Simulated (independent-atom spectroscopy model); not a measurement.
X-ray reflectivity of LiF / Si

Simulated: specular X-ray reflectivity by Parratt recursion with Névot-Croce roughness and Henke factors; no beam divergence or background; θ is the grazing angle of incidence, not 2θ. Photon energy 8047.8 eV; layers from the top.

```
layer  density (g/cm³)  thickness (nm)  roughness of its top (nm)
  LiF             2.62              30                       0.41
   Si             2.33       substrate                       0.34
```

(θ (°), log₁₀ R): (0.080, 0.00), (0.110, 0.00), (0.140, 0.00), (0.170, 0.00), (0.200, -0.01), (0.230, -0.25), (0.260, -0.99), (0.290, -1.26), (0.320, -1.51), (0.350, -1.78), (0.380, -1.96), (0.410, -2.07), (0.440, -2.23), (0.470, -2.41), (0.500, -2.54), (0.530, -2.61), (0.560, -2.71), (0.590, -2.85), (0.620, -2.98), (0.650, -3.04), (0.680, -3.10), (0.710, -3.19), (0.740, -3.32), (0.770, -3.40), (0.800, -3.44), (0.830, -3.49), (0.860, -3.59), (0.890, -3.70), (0.920, -3.75), (0.950, -3.78), (0.980, -3.83), (1.010, -3.93), (1.040, -4.02), (1.070, -4.06), (1.100, -4.08), (1.130, -4.14), (1.160, -4.23), (1.190, -4.31), (1.220, -4.33), (1.250, -4.35)

The reflectivity stays below one half from 0.26° on. Away from its ends the grid shows no minima deeper than 0.02 in log₁₀ R, and log₁₀ R is -4.4 at 1.25°.
